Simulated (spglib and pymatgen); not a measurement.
## Y5Si3: one structure

```yaml
crystal:
  lattice:
    - [8.45267, 0.00000, 0.00000]
    - [-4.22634, 7.32023, 0.00000]
    - [0.00000, 0.00000, 6.40122]
  atoms:
    - { symbol: Y, position: [0.00000, 0.75664, 0.75000] }
    - { symbol: Y, position: [0.00000, 0.24336, 0.25000] }
    - { symbol: Y, position: [0.24336, 0.00000, 0.25000] }
    - { symbol: Y, position: [0.75664, 0.00000, 0.75000] }
    - { symbol: Y, position: [0.24336, 0.24336, 0.75000] }
    - { symbol: Y, position: [0.75664, 0.75664, 0.25000] }
    - { symbol: Y, position: [0.33333, 0.66667, 0.50000] }
    - { symbol: Y, position: [0.66667, 0.33333, 0.50000] }
    - { symbol: Y, position: [0.66667, 0.33333, 0.00000] }
    - { symbol: Y, position: [0.33333, 0.66667, 0.00000] }
    - { symbol: Si, position: [0.39386, 0.00000, 0.75000] }
    - { symbol: Si, position: [0.60614, 0.00000, 0.25000] }
    - { symbol: Si, position: [0.39386, 0.39386, 0.25000] }
    - { symbol: Si, position: [0.60614, 0.60614, 0.75000] }
    - { symbol: Si, position: [0.00000, 0.39386, 0.75000] }
    - { symbol: Si, position: [0.00000, 0.60614, 0.25000] }
```

Compute the reciprocal basis b1, b2, b3 (a_i·b_j = 2π δ_ij).

rows in 1/Å:
```
0.7433  0.4292  0.0000
0.0000  0.8583  0.0000
0.0000  0.0000  0.9816
```

Zone volume 0.6263 Å⁻³.

How many irreducible k-points remain of a Γ-centred 6×6×7 mesh, with time reversal?

28 of 252.

Structure: Materials Project mp-2538, relaxed with DFT. (spglib and pymatgen; tolerance 0.01 Å.)
